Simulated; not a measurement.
Starting cell, CaGaGeH (space group P3m1):

```
CELL_PARAMETERS angstrom
      4.10178     0.00000     0.00000
     -2.05089     3.55225     0.00000
      0.00000     0.00000     4.65464
ATOMIC_POSITIONS crystal
  Ca 0.33333 0.66667 0.99699
  Ga 0.00000 0.00000 0.56266
  Ge 0.66667 0.33333 0.42358
  H  0.00000 0.00000 0.93557
```

In each cell atom 3 (Ge, nearest neighbour Ga at 2.455 Å; its periodic images, 4.1 Å or more away, move with it) moves by s·(0.707, 0.707, 0.000) (along Cartesian [110]), the rest being held.

Computed with PBEsol (plane waves to 420 eV, PAW, scalar-relativistic). k mesh 8×8×6 (Γ-centred), Fermi-Dirac smearing 0.05 eV. Energies are smeared free energies. CaGaGeH was relaxed with its symmetry unable to fall. ΔE is measured from the undisplaced structure.

Task: Give the computed ΔE (meV/cell) at s (Å) = -0.250, -0.200, -0.100, -0.050, 0.100, 0.200.

Result: 
```csv
s (Å),ΔE (meV/cell)
-0.250,345
-0.200,215
-0.100,51
-0.050,12
0.100,47
0.200,180
```

(A displaced cell: forces are minus the slopes of the energy, force constants its curvatures, and phonons follow from these.)
